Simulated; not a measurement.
## AcAu2 (MoSi2-type structure)

Method: PBE, scalar-relativistic; no spin polarisation; PAW, 600 eV, Γ-centred 12×12×12 mesh, 0.05 eV Gaussian smearing. The datasets are the program's generated set soft_2.

```cif
data_structure
_symmetry_space_group_name_H-M 'I4/mmm'
_symmetry_Int_Tables_number 139
_cell_length_a 4.0722
_cell_length_b 4.0722
_cell_length_c 9.6090
_cell_angle_alpha 90.000
_cell_angle_beta 90.000
_cell_angle_gamma 90.000
_cell_volume 159.35
loop_
_atom_site_label
_atom_site_type_symbol
_atom_site_symmetry_multiplicity
_atom_site_Wyckoff_symbol
_atom_site_fract_x
_atom_site_fract_y
_atom_site_fract_z
_atom_site_occupancy
Ac1 Ac 2 a 0.00000 0.00000 0.00000 1
Au1 Au 4 e 0.00000 0.00000 0.33637 1
```

The start was a prototype's sites filled with these elements, not a measured cell.

The cell above was scaled in volume, and shape and atoms were relaxed at each volume within its symmetry. Energies are counted from the cell above.

The cell is relaxed to zero pressure at this level.

```
V (Å³/atom)  ΔE (meV/atom)  P (GPa)
      25.10              ?        ?
      25.50            7.8      2.5
      26.03            1.8      1.2
      26.56            0.0      0.0
      27.09            2.0     -1.1
      27.62            7.4     -2.1
      28.42           21.1     -3.3
      29.21           40.3     -4.3
```

(1) Fill in the withheld row.

(2) What do the points give for the equilibrium volume, the bulk modulus and its pressure derivative (third-order Birch–Murnaghan)?

Answers:

(1) ΔE (meV/atom): 15.5, P (GPa): 3.7.

(2) V0 = 26.53 Å³/atom, B0 = 58 GPa, B0′ = 4.9.

B0·V0 = 57.6 GPa × 26.53 Å³ = 9.55 eV/atom sets the scale: near the minimum ΔE ≈ ½ B0 V0 x², with x = V/V0 − 1, and a pressure of 0.6 GPa squeezes the volume by about 1 %. At the ends of the curve: x = −5.4 % predicts 13.9 meV/atom and the run gives 15.5; x = +10.1 % predicts 48.8 meV/atom and the run gives 40.3. The curve is steeper than the parabola on the compressed side and flatter on the expanded side: the bulk modulus rises with pressure.

These numbers lack spin–orbit coupling. The run is a metal.

Wall times with 3 atoms in the input, where recorded: PBE single point, 2.8 min; PBE fixed-volume relaxation (7 runs), 2.6 to 3.3 min each. They ran on 2 threads (processor not recorded). This isn't a like-for-like benchmark. The program was a development build.
